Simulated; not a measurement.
Ga$_{2}$PN:
```
CELL_PARAMETERS angstrom
      3.51481     0.00000     0.00000
     -1.75741     3.04392     0.00000
      0.00000     0.00000     5.83411
ATOMIC_POSITIONS crystal
  Ga 0.00000 0.00000 0.46774
  Ga 0.66667 0.33333 0.03790
  P  0.00000 0.00000 0.87092
  N  0.66667 0.33333 0.37344
```

Relaxed with r²SCAN.

Task: Map the electron localisation function on the plane through (0.000, 0.000, 0.468) spanned by u = [0, 0, 1] and v = [1, -1, 0] in lattice vectors, from r²SCAN (plane waves, PAW).

Result: x is the fraction of u, y of v (the angle between them is 90°; rows are the nearest grid lines); atoms in the plane: Ga at (0.00, 0.00), Ga at (0.57, 0.67), P at (0.40, 0.00), N at (0.91, 0.67).
```
y \ x   0.000  0.103  0.172  0.276  0.379  0.448  0.552  0.621  0.724  0.828  0.897   1.00
------  -----  -----  -----  -----  -----  -----  -----  -----  -----  -----  -----  -----
1.00    0.985  0.138  0.490  0.897  0.001  0.002  0.605  0.435  0.059  0.179  0.121  0.985
0.933   0.029  0.206  0.492  0.869  0.189  0.451  0.741  0.484  0.066  0.165  0.180  0.029
0.833   0.331  0.181  0.250  0.638  0.842  0.856  0.487  0.293  0.192  0.541  0.604  0.331
0.767   0.817  0.236  0.053  0.214  0.495  0.346  0.149  0.171  0.297  0.787  0.824  0.817
0.700   0.809  0.394  0.034  0.047  0.213  0.220  0.013  0.019  0.345  0.773  0.191  0.809
0.600   0.818  0.330  0.032  0.050  0.223  0.240  0.035  0.066  0.324  0.793  0.603  0.818
0.533   0.681  0.158  0.027  0.055  0.229  0.261  0.236  0.236  0.255  0.642  0.735  0.681
0.467   0.297  0.062  0.024  0.045  0.139  0.230  0.230  0.188  0.113  0.258  0.370  0.297
0.400   0.060  0.026  0.018  0.029  0.058  0.082  0.088  0.063  0.027  0.040  0.061  0.060
0.300   0.030  0.020  0.016  0.025  0.041  0.050  0.047  0.033  0.014  0.017  0.024  0.030
0.233   0.100  0.080  0.085  0.199  0.332  0.363  0.239  0.111  0.026  0.041  0.072  0.100
0.167   0.180  0.195  0.350  0.625  0.699  0.739  0.586  0.291  0.042  0.098  0.150  0.180
0.0667  0.030  0.211  0.495  0.867  0.111  0.287  0.694  0.450  0.059  0.157  0.179  0.030
0.000   0.985  0.138  0.490  0.897  0.001  0.002  0.605  0.435  0.059  0.179  0.121  0.985
```

The density is the valence pseudo-density with augmentation charge, so density and ELF within about 1 Å of a nucleus are not all-electron values.

Space group P3m1. The start of the workflow was typed in or built on a structure type; neither database checked (COD, Materials Project) lists it. Its standing as an ambient phase is unchecked. Symmetry was held in the r²SCAN relaxation; its stability against distortions is not shown here.

Potentials: the earlier of the program's two PAW sets. The files were generated under PBE; for other functionals the program regenerates the frozen cores, and for LDA and PBEsol the local potential too.
